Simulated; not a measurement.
Is this HfCoH4 stable against decomposition?

Theory: DFT PBE, scalar-relativistic, plane waves, PAW. All cells share a 420 eV cutoff and Γ-centred k meshes spaced at most about 0.3 Å⁻¹ (about 0.25 or finer for metals, 2π included). No spin polarisation.

Energies over the elements count from the elements' standard structures at the same level (H₂ as a molecule), with no fitted energy shifts.

These are static total energies at zero pressure. These runs have no spin–orbit coupling, which can matter for Hf. With hydrogen, zero-point motion can shift formation energies by some tens of meV/atom.

The competitors are the elements and 7 reference phases of this chemical system (from databases or known types: Co4H, CoH, Hf6Co23, HfCo, HfCo2, HfH2, HfH3), relaxed at the same level; other known phases may be missing.

The candidate was reached from: LaAlNi4 type (P-6m2).

```
Hf Co H
1.0
     4.36818    0.00000    0.00000
    -2.18409    3.78295    0.00000
     0.00000    0.00000    2.77104
Hf Co H
1 1 4
Direct
  0.00000 0.00000 0.00000
  0.33333 0.66667 0.00000
  0.66667 0.33333 0.00000
  0.03227 0.51613 0.50000
  0.48387 0.51613 0.50000
  0.48387 0.96774 0.50000
```

Q: Into what would it decompose?

A: Its formation energy is 0.396 eV/atom. The lowest competing mixture at this composition is this:

```csv
phase,space group,source,share of atoms,ΔE_f (eV/atom)
Co,-,element,0.1667,-0.0005
H₂ gas,-,element,0.3333,0.000
HfH2,I4/mmm (No. 139),COD,0.5000,-0.473
```

The lowest database cell of Co (-0.0005) lies slightly below the reference, hence the non-zero entry.

The mixture lies at -0.237 eV/atom, and the candidate lies 0.63 eV/atom above it. The candidate matches no cell in the subsets of the Crystallography Open Database and the Materials Project at hand. Such a cell could exist only far from equilibrium.
